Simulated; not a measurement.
ScAs$_{4}$Si$_{2}$:
```yaml
crystal:
  lattice:
    - [3.71130, 0.00000, 0.00000]
    - [-1.85565, 3.21408, 0.00000]
    - [0.00000, 0.00000, 46.00000]
  atoms:
    - { symbol: As, position: [0.33333, 0.66667, 0.39221] }
    - { symbol: Si, position: [0.66667, 0.33333, 0.41518] }
    - { symbol: As, position: [0.66667, 0.33333, 0.46520] }
    - { symbol: Sc, position: [0.00000, 0.00000, 0.50000] }
    - { symbol: As, position: [0.33333, 0.66667, 0.53480] }
    - { symbol: Si, position: [0.33333, 0.66667, 0.58482] }
    - { symbol: As, position: [0.66667, 0.33333, 0.60779] }
```
Free-standing layer in the xy plane with vacuum along z and no interaction between images.

Relaxed with r²SCAN+D4. Special points in fractions of this cell's reciprocal vectors: Γ (0.000, 0.000, 0.000); M (0.500, 0.000, 0.000); K (0.333, 0.333, 0.000).

**Question.** List the band energies nearest the Fermi level at these points for plane-wave PAW r²SCAN+D4 with spin–orbit coupling.

**Answer.** In eV from the Fermi level; about four levels below and three above (degenerate sets whole), none deeper than 8.9 eV; points with the same levels are listed once.

```tsv
k	below	above
Γ	-0.53 -0.53 -0.40 -0.40	1.37 1.37 1.58 1.58
M	-1.00 -1.00 -0.74 -0.74	0.13 0.13 0.99 0.99
K	-1.26 -1.26 -1.23 -1.23	2.45 2.45 2.49 2.49
```

Space group P-3m1 (MA2Z4 (octahedral core, outer Z over the far inner Z)-type). The layer was typed in or built on a layer type; whether it exists free-standing was not checked. Symmetry was held in the r²SCAN+D4 relaxation; whether a distortion lowers the energy is not shown. The workflow began spin-polarised and lost its moments. The cell computed holds one Sc atom, so antiferromagnetic order between Sc atoms was not within reach.

Potentials: the later of the program's two PAW sets.
